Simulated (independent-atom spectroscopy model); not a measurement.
# X-ray reflectivity of CdTe / SiO₂

Simulated: specular X-ray reflectivity by Parratt recursion with Névot-Croce roughness and Henke factors; no beam divergence or background; θ is the grazing angle of incidence, not 2θ. Photon energy 17479.3 eV; layers from the top.

| layer | density (g/cm³) | thickness (nm) | roughness of its top (nm) |
| --- | --- | --- | --- |
| CdTe | 5.48 | 29.5 | 0.75 |
| SiO₂ | 2.2 | substrate | 0.22 |

(θ (°), log₁₀ R): (0.070, -0.02), (0.090, -0.02), (0.110, -0.03), (0.130, -0.07), (0.150, -0.49), (0.170, -0.85), (0.190, -1.56), (0.210, -1.62), (0.230, -1.63), (0.250, -2.84), (0.270, -2.06), (0.290, -2.22), (0.310, -3.47), (0.330, -2.53), (0.350, -2.61), (0.370, -3.90), (0.390, -3.01), (0.410, -2.92), (0.430, -3.87), (0.450, -3.57), (0.470, -3.21), (0.490, -3.79), (0.510, -4.36), (0.530, -3.54), (0.550, -3.81), (0.570, -6.34), (0.590, -3.95), (0.610, -3.92), (0.630, -4.97), (0.650, -4.47), (0.670, -4.12), (0.690, -4.62), (0.710, -5.12), (0.730, -4.41), (0.750, -4.58), (0.770, -5.41), (0.790, -4.77), (0.810, -4.67), (0.830, -5.20), (0.850, -5.17)

The reflectivity stays below one half from 0.15° on. Away from its ends the grid shows 10 minima deeper than 0.02 in log₁₀ R, and log₁₀ R is -5.2 at 0.85°. Above the critical angle this step would barely resolve the fastest fringes.
